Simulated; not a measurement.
MgSc$_{3}$Ru$_{2}$ (space group P4/mmm)

```xyz
6
Lattice="3.2077 0.0000 0.0000 0.0000 3.2077 0.0000 0.0000 0.0000 10.7418" Properties=species:S:1:pos:R:3 pbc="T T T"
Mg     1.6038     1.6038     5.3709
Sc     0.0000     0.0000     0.0000
Sc     0.0000     0.0000     7.6815
Sc     0.0000     0.0000     3.0604
Ru     1.6038     1.6038     9.1115
Ru     1.6038     1.6038     1.6304
```

The slice is a (001) plane (indices of the conventional cell) through the point (0.000, 0.000, 0.285) (fractional), spanned by u = [100] and v = [010] in vectors of this cell: u (3.21 Å) and v (3.21 Å, at 90° to u). It covers one period; positions are fractions (u, v).

Method: PBEsol (plane waves to 420 eV, PAW, scalar-relativistic). k mesh 14×14×5. These are valence fields of a PAW run, semicore shells included where kept as valence: close to a nucleus they are smooth pseudo fields. MgSc3Ru2 is run without spin polarisation. MgSc3Ru2 was relaxed with its symmetry unable to fall. This structure of MgSc3Ru2 comes from the Materials Project and wasn't matched to a measured cell, so whether it has been observed is unchecked.

**Question.** Sketch the electrostatic potential energy of an electron, from the cell's mean on this plane as a map.

**Answer.** 
| v \ u | 0.00 | 0.14 | 0.29 | 0.43 | 0.57 | 0.71 | 0.86 |
|---|---|---|---|---|---|---|---|
| 0.86 | x | x | <1.0 | 7.9 | 7.9 | <1.0 | x |
| 0.71 | x | <1.0 | 6.5 | 9.5 | 9.5 | 6.5 | <1.0 |
| 0.57 | 6.9 | 7.9 | 9.5 | 9.9 | 9.9 | 9.5 | 7.9 |
| 0.43 | 6.9 | 7.9 | 9.5 | 9.9 | 9.9 | 9.5 | 7.9 |
| 0.29 | x | <1.0 | 6.5 | 9.5 | 9.5 | 6.5 | <1.0 |
| 0.14 | x | x | <1.0 | 7.9 | 7.9 | <1.0 | x |
| 0.00 | x | x | x | 6.9 | 6.9 | x | x |

Values: electrostatic potential energy of an electron, from the cell's mean, in eV. Points within 1 Å of a nucleus are blanked (x), as the pseudised field means little there. Values under 1 eV are set to 1. The zero, the cell's mean, hangs on the PAW cores.
